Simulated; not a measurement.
Simulated powder pattern, Fe Kα, λ = 1.93735 Å (kinematic, ideal powder, no thermal factors, no anomalous dispersion; the 30 strongest lines at most, above 1 %, up to 2θ = 90°):

```
2θ (°)  I/Imax (%)
------  ----------
45.16          100
52.64           11
77.66           49
```

The pattern belongs to a structure relaxed with r²SCAN (plane waves, PAW).

Which of these materials gives this?
A. Si3N4, Fd-3m (Si on 16c, Si on 8b, N on 32e)
B. AlN, zinc blende
C. BN, zinc blende
D. HfN, rock salt

B, AlN, zinc blende

Give the lattice parameters.

a = 4.370 Å.

Space group F-43m (zinc blende). The r²SCAN relaxation kept the symmetry of its start; phonons on a q-mesh show no instability.

Potentials: the earlier of the program's two PAW sets.
